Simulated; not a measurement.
# AlW3 and its competing phases

These are results of DFT PBE, scalar-relativistic, plane waves, PAW, not measurements. All cells share a 420 eV cutoff and Γ-centred k meshes spaced at most about 0.3 Å⁻¹ (about 0.25 or finer for metals, 2π included). No spin polarisation.

Energies over the elements count from the elements' standard structures at the same level, with no fitted energy shifts.

All energies are static (0 K, no zero-point motion). Spin–orbit coupling, which can matter for W, is left out.

The competitors are the elements and 4 reference phases of this chemical system (from databases or known types: Al12W, Al2W, Al4W, Al5W), relaxed at the same level; other known phases may be missing.

The candidate was reached from: GaNi3 type (Pm-3m).

Space group Pm-3m (No. 221). a = 3.989 Å, b = 3.989 Å, c = 3.989 Å, α = 90.00°, β = 90.00°, γ = 90.00°
```
atom  site  symmetry       x       y       z
  Al    1a      m-3m  0.0000  0.0000  0.0000
   W    3c    4/mm.m  0.5000  0.0000  0.5000
```

Question: Into what would it decompose?

Answer: Its formation energy is 0.207 eV/atom. The lowest competing mixture at this composition is this:

```tsv
phase	space group	source	share of atoms	ΔE_f (eV/atom)
W	-	element	0.7000	0.000
Al5W	P6_322 (No. 182)	Materials Project	0.3000	-0.154
```

The mixture lies at -0.046 eV/atom, and the candidate lies 0.25 eV/atom above it. The candidate matches no cell in the subsets of the Crystallography Open Database and the Materials Project at hand. A phase this far over the hull is unlikely to be made. It has the Cu3Au (L1_2) type.
